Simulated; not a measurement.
Consider the following.

CrN:
```cif
data_CrN
_chemical_formula_sum 'Cr1 N1'
_space_group_name_H-M_alt 'P 1'
_space_group_IT_number 1
_cell_length_a 2.67167
_cell_length_b 2.67167
_cell_length_c 2.57495
_cell_angle_alpha 90.000
_cell_angle_beta 90.000
_cell_angle_gamma 120.000
loop_
_space_group_symop_operation_xyz
  'x, y, z'
loop_
_atom_site_label
_atom_site_type_symbol
_atom_site_fract_x
_atom_site_fract_y
_atom_site_fract_z
_atom_site_occupancy
Cr1 Cr 0.66667 0.33333 0.50000 1
N1 N 0.33333 0.66667 0.00000 1
```
The run is spin-polarised, in the one order tried: ferromagnetic.

This is the r²SCAN-relaxed structure.

### Question
All from DFT-r²SCAN with PAW potentials, unless another level is named. Estimate the Bader charges.

### Answer
Cr +1.35, N -1.35 e.

Space group P-6m2. The first step of the workflow began from a Materials Project structure, measured or hypothetical; the Crystallography Open Database copy checked does not list it. COD files the formula under space group No. 225, so this cell is another polymorph or a model. Whether it is the stable phase at ambient conditions was not checked. The cell was relaxed with r²SCAN under the symmetry of its start; whether a distortion lowers the energy is not shown. Magnetic state: ferromagnetic, the only order run, not a proven ground state. The cell computed holds one magnetic atom, so no antiferromagnetic order was within reach. Other orbital occupations within this spin state were not tried. No Hubbard U is applied. For itinerant 3d metals, meta-GGAs of the SCAN family and hybrids are commonly reported to give too large moments.

Potentials: the later of the program's two PAW sets.
